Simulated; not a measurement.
SnS:
```xyz
8
Lattice="11.4114 0.0000 0.0000 0.0000 3.9588 0.0000 0.0000 0.0000 4.5269" Properties=species:S:1:pos:R:3 pbc="T T T"
Sn     7.1045     0.9897     1.6348
Sn     4.3069     2.9691     2.8921
Sn    10.0126     2.9691     3.8982
Sn     1.3988     0.9897     0.6287
S      3.9713     0.9897     0.0808
S      7.4402     2.9691     4.4461
S      1.7344     2.9691     2.3442
S      9.6770     0.9897     2.1827
```

Relaxed with r²SCAN+D4. Special points in fractions of this cell's reciprocal vectors: Γ (0.000, 0.000, 0.000); X (0.500, 0.000, 0.000); S (0.500, 0.500, 0.000); Y (0.000, 0.500, 0.000); Z (0.000, 0.000, 0.500); U (0.500, 0.000, 0.500); R (0.500, 0.500, 0.500); T (0.000, 0.500, 0.500).

Problem. List the band energies nearest the valence-band maximum at these points for plane-wave PAW r²SCAN+D4 with spin–orbit coupling.

Solution. In eV from the valence-band maximum; about four levels below and three above (degenerate sets whole), none deeper than 8.9 eV; points with the same levels are listed once.

```csv
k,below,above
Γ,-0.85 -0.85 -0.37 -0.37,1.37 1.37 3.00 3.00
X,-0.56 -0.56 -0.56 -0.56,2.73 2.73 2.73 2.73
S,-1.18 -1.18 -1.18 -1.18,1.87 1.87 1.87 1.87
Y,-0.97 -0.97 -0.97 -0.97,1.65 1.65 1.65 1.65
Z,-0.05 -0.05 -0.05 -0.05,1.85 1.85 1.85 1.85
U,-0.05 -0.05 -0.05 -0.05,1.86 1.86 1.86 1.86
R,-1.55 -1.55 -1.55 -1.55,2.95 2.95 2.95 2.95
T,-1.31 -1.31 -1.31 -1.31,3.06 3.06 3.06 3.06
```

Space group Pnma. The r²SCAN+D4 relaxation kept the symmetry of its start; of distortions, only those at the zone centre were tested.

Potentials: the later of the program's two PAW sets.
